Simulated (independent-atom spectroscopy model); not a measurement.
Model calculation of the angle-resolved photoelectron peak ratio of a uniform film on a substrate, with effective attenuation lengths from TPP-2M inelastic mean free paths (nominal band gaps) corrected for elastic scattering by the single-scattering albedo, Dirac-Hartree-Slater cross sections, magic-angle geometry in the dipole approximation. Angles are from the surface normal. Film Hf (11.81 g/cm³) on Si (2.33 g/cm³), photon energy 5414.7 eV, peaks Hf 3d5/2 (film) and Si 1s (substrate).

Attenuation lengths: 4.91 nm for the film peak in the film, 4.70 nm for the substrate peak in the film and 6.42 nm in the substrate.

Question: The model is R = R∞·[1 − exp(−d/(L_f cos θ))]/exp(−d/(L_s cos θ)), with L_f and L_s the lengths of the film and substrate peaks in the film, and R∞ = 1.964 the ratio of the two bulk signals. How thick is the film?

```csv
emission angle (°),film/substrate ratio
0,0.212
10,0.215
20,0.226
30,0.246
40,0.281
45,0.306
50,0.340
55,0.385
```

Answer: d = 0.50 nm. At normal emission 1 − exp(−d/L_f) = 0.0968 and exp(−d/L_s) = 0.899, which gives R ≈ 0.212.
